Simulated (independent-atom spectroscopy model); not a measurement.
**X-ray reflectivity of Al₂O₃ / MgF₂ / SnO₂ / CeO₂ / SiO₂**

Model calculation of the specular X-ray reflectivity by Parratt recursion with Névot-Croce roughness and Henke factors; no beam divergence or background; θ is the grazing angle of incidence, not 2θ. Photon energy 8047.8 eV; layers from the top.

```tsv
layer	density (g/cm³)	thickness (nm)	roughness of its top (nm)
Al₂O₃	3.84	2.7	0.19
MgF₂	2.92	7.27	0.51
SnO₂	6.45	1.89	0.63
CeO₂	6.33	28.2	0.63
SiO₂	2.2	substrate	0.43
```

(θ (°), log₁₀ R): (0.070, 0.00), (0.090, 0.00), (0.110, -0.01), (0.130, -0.01), (0.150, -0.01), (0.170, -0.01), (0.190, -0.01), (0.210, -0.02), (0.230, -0.03), (0.250, -0.04), (0.270, -0.06), (0.290, -0.12), (0.310, -0.27), (0.330, -0.65), (0.350, -1.41), (0.370, -1.82), (0.390, -1.41), (0.410, -1.22), (0.430, -1.34), (0.450, -1.55), (0.470, -1.40), (0.490, -1.28), (0.510, -1.37), (0.530, -1.65), (0.550, -1.89), (0.570, -1.79), (0.590, -1.74), (0.610, -1.91), (0.630, -2.37), (0.650, -3.06), (0.670, -2.76), (0.690, -2.64), (0.710, -2.99), (0.730, -5.01), (0.750, -3.08), (0.770, -2.65), (0.790, -2.63), (0.810, -2.90), (0.830, -3.09), (0.850, -2.72), (0.870, -2.47), (0.890, -2.43), (0.910, -2.59), (0.930, -2.89), (0.950, -2.99), (0.970, -2.79), (0.990, -2.69), (1.010, -2.78), (1.030, -3.11), (1.050, -3.69), (1.070, -3.69), (1.090, -3.38), (1.110, -3.39), (1.130, -3.78), (1.150, -5.53), (1.170, -4.07), (1.190, -3.59), (1.210, -3.55), (1.230, -3.85), (1.250, -4.31)

The reflectivity stays below one half from 0.33° on. Away from its ends the grid shows 9 minima deeper than 0.02 in log₁₀ R, and log₁₀ R is -4.3 at 1.25°.
